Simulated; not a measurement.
Data:

AlCo:
```yaml
crystal:
  lattice:
    - [2.82409, 0.00000, 0.00000]
    - [0.00000, 2.82409, 0.00000]
    - [0.00000, 0.00000, 2.82409]
  atoms:
    - { symbol: Co, position: [0.00000, 0.00000, 0.00000] }
    - { symbol: Al, position: [0.50000, 0.50000, 0.50000] }
```
The run is spin-polarised, in the one order tried: ferromagnetic.

This is the r²SCAN-relaxed structure.

All from r²SCAN in a plane-wave PAW code, unless another level is named. Predict the Bader charges.

Co -2.06, Al +2.06 e.

Space group Pm-3m (CsCl type). The cell was relaxed with r²SCAN under the symmetry of its start. Magnetic state: ferromagnetic, the only order run, not a proven ground state. The cell computed holds one magnetic atom, so no antiferromagnetic order was within reach. Other orbital occupations within this spin state were not tried. For itinerant 3d metals, meta-GGAs of the SCAN family and hybrids are commonly reported to give too large moments.

Potentials: the later of the program's two PAW sets.
